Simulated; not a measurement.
## A free-standing layer: BeS (begun as buckled honeycomb sheet, now flat)

A guessed layer is relaxed in its plane on PAW files, symmetry kept. The start:

```
CELL_PARAMETERS angstrom
3.25620 0.00000 0.00000
-1.62810 2.81995 0.00000
0.00000 0.00000 22.00000
ATOMIC_POSITIONS crystal
Be 0.33333 0.66667 0.48447
S 0.66667 0.33333 0.51553
```

All numbers are PBE results (scalar-relativistic) from the program, with a Γ-centred 12×12×1 k mesh, Fermi–Dirac smearing of 0.02 eV, no spin polarisation. Methods: LAPW: all electrons, basis error target 1 meV/atom; PAW: frozen-core files, cutoff 420 eV.

The relaxation takes a 12×12×1 mesh and no images along the normal. Single points take 16 Å of vacuum and a dipole correction. Whether the layer is stable against distortions or other structures wasn't tested.

**Question.** What geometry does it relax to?

**Answer.** a = 3.453 Å, flat, shortest distance 1.994 Å. LAPW, relaxing on from there, ends at a = 3.453 Å. The cell:
```
Be S
1.0
     3.45349    0.00000    0.00000
    -1.72675    2.99081    0.00000
     0.00000    0.00000   16.00010
Be S
1 1
Direct
  0.33333 0.66667 0.50000
  0.66667 0.33333 0.50000
```

**Question.** What are its gap and its levels against the vacuum?

**Answer.** LAPW: gap 4.48 eV, valence top 6.42 eV below the vacuum level. PAW: gap 4.48 eV, valence top 6.42 eV below the vacuum level.

**Question.** How does its energy compare with the elements (Be hcp, S S6 rings)?

**Answer.** It lies at -0.898 eV/atom by LAPW and -0.900 eV/atom by PAW. PBE lacks dispersion, which leaves layered or molecular solids underbound, be they references or the compound itself. S6 rings stand in for α-S8.

**Question.** A field of 0.3 V/Å is applied along the normal, atoms held. What follows?

**Answer.** LAPW finds an induced dipole of 0.0430 e·Å a cell (PAW 0.0430), that is 2.51 Å for 4πα over the area, against 0.00 Å between the outer atoms; the gap is 4.47 eV (PAW 4.47 eV).

**Question.** Both vectors of the plane are scaled by 0.95, heights and fractions held. What does LAPW give?

**Answer.** The energy rises by 101.9 meV/atom, the mean stress in the plane is 7.1 N/m (positive in compression), and the sheet is: gap 4.44 eV, valence top 6.39 eV below the vacuum level. Read as harmonic, ΔE/(A·ε²) = C11 + C12 ≈ 130 N/m with the atoms clamped, a rough figure, since a strain of this size isn't harmonic.

Cost: 8 timed runs behind this (inputs of 2 atoms) needed 1.4 to 6.1 s of wall time each (median 4.8 s), on 2 threads of AMD EPYC 9R45 (Zen 5). Launch command: `dft run input.yaml --threads 2 --pin off --max-ram 4096MiB --backend cpu --events-out ev --progress --plain --runs-dir out`. The hosts were shared with other jobs. The program was a development build.
